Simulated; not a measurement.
Input:

Input:
```yaml
crystal:
  lattice:
    - [-1.572008939, 1.572008939, 1.572008939]
    - [1.572008939, -1.572008939, 1.572008939]
    - [1.572008939, 1.572008939, -1.572008939]
  atoms:
    - { symbol: Mo, position: [0.0, 0.0, 0.0] }
kpoints:
  mp_grid: { grid: [18, 18, 18] }
  band_path:
    path:
      - [[0.0, 0.0, 0.0], [0.5, -0.5, 0.5], [0.0, 0.0, 0.5], [0.0, 0.0, 0.0], [0.25, 0.25, 0.25], [0.5, -0.5, 0.5]]  # Γ-H-N-Γ-P-H
      - [[0.25, 0.25, 0.25], [0.0, 0.0, 0.5]]  # P-N
    npoints: 18
hamiltonian:
  xc: r2scan
  dispersion: d4
  pseudopotentials: { paw: { folder: ./paw }, kind: paw }
scf:
  n_extra_bands: 8
  convergence: { dr2_threshold: 0.0000000001 }
  occupations: { method: gaussian, width: 0.1 }
checkpoint: { write: metal.run }
output:
  forces: true
  stress: true
  eigenvalues: true
  cutoff_correction: 700 eV
  dos:
    e_range: [-15.0, 12.0]
    de: 0.05
    nscf_kmesh: { grid: [28, 28, 28] }
    projected: { site_lists: { cell: [Mo] } }
```

Output (shortened):

```
Pseudopotential: Mo, paw, valence charge 14
Functional definition: r2SCAN
Crystal: 1 atoms, lattice volume = 15.539 Å³
Basis set: ecut = 500 eV, 381 PW (Γ), exchange–correlation on 80×80×80 points (64 copies of the dense FFT grid, shifted against one another)
Bands: 15, of which v1, the nominal top of the filled ones, is band 7 counted from 1 (6 counted from 0)
Symmetry: 48 space group operations
Space group: Im-3m (ITA 229), of the structure as read, at distance tolerance 2.5e-5 Å
k-points: 195 of 5832
SCF iter   1: F=—  HF=-4968.265740 eV  |F-HF|=—  |Δ(HF+E_count)|=         —  Δρ=1.04e-1  dr2=1.71e0  dr2_τ=4.23e-2  ethr=3.10e-3  ⟨swp⟩=5.4  Hψ=15818  notcnv=0  defer=7
preconditioner: auto → none
SCF iter   2: F=—  HF=-4967.792328 eV  |F-HF|=—  |Δ(HF+E_count)|=   4.73e-1  Δρ=3.24e-2  dr2=6.53e-2  dr2_τ=5.34e-2  ethr=3.10e-3  ⟨swp⟩=2.1  Hψ=6822  notcnv=0  defer=392
SCF iter   3: F=—  HF=-4967.818548 eV  |F-HF|=—  |Δ(HF+E_count)|=   2.62e-2  Δρ=1.43e-2  dr2=1.07e-2  dr2_τ=1.24e-3  ethr=4.66e-4  ⟨swp⟩=2.0  Hψ=3715  notcnv=0  defer=392
SCF iter   4: F=—  HF=-4967.824183 eV  |F-HF|=—  |Δ(HF+E_count)|=   5.63e-3  Δρ=8.48e-4  dr2=3.64e-5  dr2_τ=3.94e-6  ethr=7.64e-5  ⟨swp⟩=2.5  Hψ=3937  notcnv=0  defer=392
SCF iter   5: F=—  HF=-4967.824221 eV  |F-HF|=—  |Δ(HF+E_count)|=   3.88e-5  Δρ=1.01e-4  dr2=1.32e-6  dr2_τ=4.24e-7  ethr=2.60e-7  ⟨swp⟩=2.6  Hψ=3637  notcnv=0  defer=392
SCF iter   6: F=—  HF=-4967.824220 eV  |F-HF|=—  |Δ(HF+E_count)|=   1.35e-6  Δρ=1.33e-5  dr2=1.72e-8  dr2_τ=8.74e-10  ethr=9.44e-9  ⟨swp⟩=2.5  Hψ=3588  notcnv=0  defer=392
SCF iter   7: F=-4967.824220 eV  HF=-4967.824220 eV  |F-HF|=3.27e-11  |Δ(HF+E_count)|=   1.06e-9  Δρ=8.81e-7  dr2=2.62e-11  dr2_τ=4.96e-11  ethr=1.00e-12  ⟨swp⟩=8.3  Hψ=14704  notcnv=0
SCF 1 converged in 7 iterations: F = -4967.824220 eV  dr2 = 2.62e-11
NSCF: frozen V_eff on 110 k-points
NSCF: frozen V_eff on 624 k-points
SCF converged after 7 iterations
Free energy (F): -4967.824220 eV
Harris-Foulkes:  -4967.824220 eV  (|F-HF|=3.27e-11)
Internal energy: -4967.821415 eV  (E = F + TS)
E sigma→0 (E₀):  -4967.822817 eV
Entropy (-TS):   -0.002805 eV (-2.805 meV/atom)
Estimated correction to a cutoff of 700 eV: -0.001925 eV
Fermi energy:    21.185490 eV
--- Per-component energies (eV) ---
  E_band       = -66.024909
  E_kinetic    = 421.487592
  E_local      = -763.290367  (includes V_loc(G=0)·N_el)
  E_nonlocal   = 147.747689
  E_hartree    = 259.309823
  E_xc         = -171.016735
  E_vxc        = -245.755976  (∫ρ·V_xc dr)
  E_paw        = -3228.199367  (= ΣΔE_a)
  E_vpaw       = -161.196287  (= ΣTr[D̂ρ^β])
  E_aug_tail   = 0.000022  (compensation charges beyond the density's cutoff)
  E_vtau       = 16.362774  (kinetic-family band-sum trace: ∫τ·v_τ [+ j·A + Jᵃ·Aᵃ] dr)
  E_ewald      = -1633.438487
  E_disp       = -0.200385  (pairwise vdW)
  E_core_change = -0.221201  (= ΣΔE_core)
  E_smearing   = -0.002805  (= −TS)
  E_closure    =  0.000000  (closes the sum)
  Σ components = -4967.824220   (vs F -4967.824220, Δ=0.00e0)
  [band-id]    e_kinetic+e_local+e_nonlocal+2·e_hartree+e_vxc+e_vpaw+e_augmentation_tail+e_vtau = -66.024906   (vs E_band -66.024909, Δ=2.85e-6)
--- Forces (eV/Å), atoms counted from 1 ---
  atom   1  Mo     0.00000000     0.00000000     0.00000000
  max |Σ_I F_I| component: 0.0 eV/Å
--- Stress (GPa, compression-positive) ---
       -0.002347       0.000000       0.000000
        0.000000      -0.002347       0.000000
        0.000000       0.000000      -0.002347
  P = ⅓ Tr σ = -0.0023 GPa (-0.023 kbar)
--- Band table (eV; the first three rows and the last of 195) ---
  k-point 0: bands = ["-42.0849", "-14.5222", "-14.5222", "-14.5222", "13.5084", "19.7379", "19.7379", "19.7379", "23.0876", "23.0876", "36.5030", "36.5030", "36.5030", "48.6529", "48.6529"]
  k-point 1: bands = ["-42.0761", "-14.5717", "-14.5373", "-14.5226", "13.6533", "19.6551", "19.7239", "19.8729", "22.9620", "23.0885", "36.6110", "36.7427", "36.7858", "47.5073", "48.3031"]
  k-point 2: bands = ["-42.0508", "-14.7127", "-14.5806", "-14.5236", "14.0668", "19.4251", "19.6644", "20.2722", "22.6836", "23.0971", "36.8702", "37.4409", "37.4882", "45.7696", "47.4161"]
  k-point 194: bands = ["-41.5807", "-15.5681", "-15.5681", "-15.5681", "15.4893", "15.4893", "25.3338", "25.3338", "25.3338", "30.6960", "30.6960", "30.6960", "42.2780", "42.6409", "42.6409"]
```

Cost: very roughly 15 core-seconds on shared cores.

The r²SCAN+D4 relaxation kept the symmetry of its start. No spin polarisation was allowed. The pairwise dispersion correction was not fitted to metals. Spin–orbit coupling is left out wherever it is not named.

Potentials: the earlier of the program's two PAW sets. The files were generated under PBE; for other functionals the program regenerates the frozen cores, and for LDA and PBEsol the local potential too.

The program is a plane-wave DFT code.
